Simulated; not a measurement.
CaCl$_{2}$:
```xyz
6
Lattice="6.2509 0.0000 0.0000 0.0000 6.4875 0.0000 0.0000 0.0000 4.1560" Properties=species:S:1:pos:R:3 pbc="T T T"
Ca     3.1254     3.2438     2.0780
Ca     0.0000     0.0000     0.0000
Cl     4.8301     1.0889     2.0780
Cl     1.4208     5.3986     2.0780
Cl     1.7047     2.1548     0.0000
Cl     4.5462     4.3327     0.0000
```

Relaxed with r²SCAN. Special points in fractions of this cell's reciprocal vectors: Γ (0.000, 0.000, 0.000); X (0.500, 0.000, 0.000); S (0.500, 0.500, 0.000); Y (0.000, 0.500, 0.000); Z (0.000, 0.000, 0.500); U (0.500, 0.000, 0.500); R (0.500, 0.500, 0.500); T (0.000, 0.500, 0.500).

Question: List the band energies nearest the valence-band maximum at these points for the unnamed program at the r²SCAN level (PAW).

Answer: In eV from the valence-band maximum; about four levels below and three above (degenerate sets whole), none deeper than 8.9 eV; points with the same levels are listed once.

```tsv
k	below	above
Γ	-0.40 -0.11 -0.10 0.00	6.02 6.30 6.71
X	-0.69 -0.69 -0.12 -0.12	6.49 6.49 7.33 7.33
S	-0.57 -0.57 -0.51 -0.51	6.34 6.34 7.13 7.13
Y	-0.73 -0.73 -0.24 -0.24	6.43 6.43 7.36 7.36
Z	-0.79 -0.79 -0.49 -0.49	7.04 7.04 7.09 7.09
U	-0.72 -0.72 -0.28 -0.28	6.57 6.57 7.31 7.31
R	-0.35 -0.35 -0.30 -0.30	6.89 6.89 6.92 6.92
T	-0.52 -0.52 -0.42 -0.42	6.25 6.25 7.33 7.33
```

Space group Pnnm. The first step of the workflow began from a Materials Project structure, measured or hypothetical; the Crystallography Open Database files this formula in space group No. 58, but the cells were not matched. Its standing as an ambient phase is unchecked. The cell was relaxed with r²SCAN under the symmetry of its start; whether a distortion lowers the energy is not shown.

Potentials: the later of the program's two PAW sets.
